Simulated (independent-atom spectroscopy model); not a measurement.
## Ion backscattering of Rb₂DyCuCl₆

Material: Rb₂DyCuCl₆, density 3.589 g/cm³ (from a DFT-relaxed cell). Calculated for a thin film: kinematic factor at the mean atomic weight, Rutherford cross section in the laboratory frame with L'Ecuyer screening, area = atoms × cross section. Energy loss, isotope splitting and nuclear resonances are left out, resolution is ideal, and atoms about as light as the ion give no peak.

Conditions: 2 MeV ⁴He ions, scattering angle 170°.

```csv
energy (keV),assignment,relative intensity,kinematic factor,cross section (b/sr)
1275,Cl,39.3,0.6375,0.370
1557,Cu,19.3,0.7785,1.09
1660,Rb,63.1,0.8302,1.78
1814,Dy,100.0,0.9068,5.65
```
